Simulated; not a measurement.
Ni (fcc (Cu type)), relaxed and computed with several functionals (plane waves, PAW).

| functional | a (Å) | B₀ by P(V) fit (GPa) | spin order and moments (μB) |
|---|---|---|---|
| r²SCAN | 3.480 | 216 | ferromagnetic; net 0.75 per atom; largest site about 0.8 |
| PBEsol | 3.464 | 231 | ferromagnetic; net 0.63 per atom; largest site about 0.7 |
| PBE | ? | ? | ? |

Fill in the missing entries.


- PBE, a (Å): 3.519
- PBE, B₀ by P(V) fit (GPa): 199
- PBE, spin order and moments (μB): ferromagnetic; net 0.64 per atom; largest site about 0.7

Spin orders computed, not proven ground states: Ni, fcc (Cu type) with r²SCAN ferromagnetic; Ni, fcc (Cu type) with PBEsol ferromagnetic; Ni, fcc (Cu type) with PBE ferromagnetic. All cells were relaxed under the symmetry of their starts (and spin orders); stability against distortions was not tested throughout.

Potentials: the earlier of the program's two PAW sets. The files were generated under PBE; for other functionals the program regenerates the frozen cores, and for LDA and PBEsol the local potential too.

The program is a plane-wave DFT code.
